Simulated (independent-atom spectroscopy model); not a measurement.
Calculated by the mixture rule from the Elam, Ravel and Sieber tables (narrow beam). Densities come from database cells, mostly DFT-relaxed, and some compounds are hypothetical. Photon energy 300 keV.

Question: Which material comes closest to a target of 0.19 for μ/ρ (cm²/g)?
A. LiV₄O₅F₇ (3.371 g/cm³)
B. Ta₂Si (13.457 g/cm³)
C. Zr₆Sb₂Pt (8.247 g/cm³)
D. Zr₂CuH₂ (6.58 g/cm³)
E. CoSn₃ (8.335 g/cm³)

Answer: C. The values are LiV₄O₅F₇ 0.1033; Zr₂CuH₂ 0.1273; CoSn₃ 0.1562; Zr₆Sb₂Pt 0.1863; Ta₂Si 0.3000.
